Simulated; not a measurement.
Q: Zr (hcp (Mg type), P6_3/mmc) is relaxed with the unnamed program at the PBEsol level (PAW). What lattice parameters of the conventional cell result?

A: a = 3.184 Å, c = 5.119 Å.

Symmetry was held in the PBEsol relaxation. No spin polarisation was allowed. Axis ratios of metals converge slowly with the k-mesh, so a and c are less sure than the volume.

Potentials: the earlier of the program's two PAW sets. The files were generated under PBE; for other functionals the program regenerates the frozen cores, and for LDA and PBEsol the local potential too.
